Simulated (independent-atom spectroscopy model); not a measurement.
**X-ray fluorescence of RbFeF₄**

Material: RbFeF₄, density 3.974 g/cm³ (from a DFT-relaxed cell). Calculated with the Sherman equation for a thick sample under monochromatic light: primary fluorescence only, ideal detector. Only a fixed set of main lines is modelled (Kα, Kβ; from Sc Lℓ, Lη, Lα, Lβ1-4,6,15, Lγ1-3; from Gd Mα and Mβ, which are rough), and Siegbahn partners within 80 eV are merged at their weighted mean. Lines under 1 keV or 0.3 % are left out.

Conditions: 20.216 keV photons, incidence 45°, take-off 45° from the surface.

| energy (keV) | assignment | relative intensity | depth (μm) |
| --- | --- | --- | --- |
| 6.400 | Fe Kα1,2 | 7.1 | 13 |
| 7.058 | Fe Kβ1,3 | 1.2 | 16 |
| 13.375 | Rb Kα1,2 | 100.0 | 29 |
| 14.958 | Rb Kβ1,3 | 18.0 | 34 |
| 15.185 | Rb Kβ2 | 2.1 | 34 |

The depth is the 1/e sampling depth of each line in this geometry.

No peak is listed for F: its lines are not excited, lie outside the range or fall under the cut.
